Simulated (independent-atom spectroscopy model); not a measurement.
Hf₂Si: microprobe k-ratios

Material: Hf₂Si, density 11.539 g/cm³ (from a DFT-relaxed cell). Simulated microprobe data: single-scattering Monte Carlo (8000 tracks, Dirac elastic cross sections, Joy-Luo stopping), k-ratios against notional pure-element standards, absorption on the way out, no fluorescence or Coster-Kronig feeding. H to Be give no line.

Beam 20 keV at normal incidence, take-off angle 40°.

| line | mass share (%) | k-ratio | k / mass fraction | escaping fraction | mean depth (nm) |
| --- | --- | --- | --- | --- | --- |
| Hf Lα | 92.7 | 0.902 | 0.97 | 0.95 | 190 |
| Si Kα | 7.3 | 0.0365 | 0.50 | 0.33 | 250 |

Run: 0.81 s of CPU time on 1 thread of Intel(R) Xeon(R) Processor @ 2.60GHz (shared host), peak memory 0.87 GiB. The time includes the standards where they had not yet been cached.
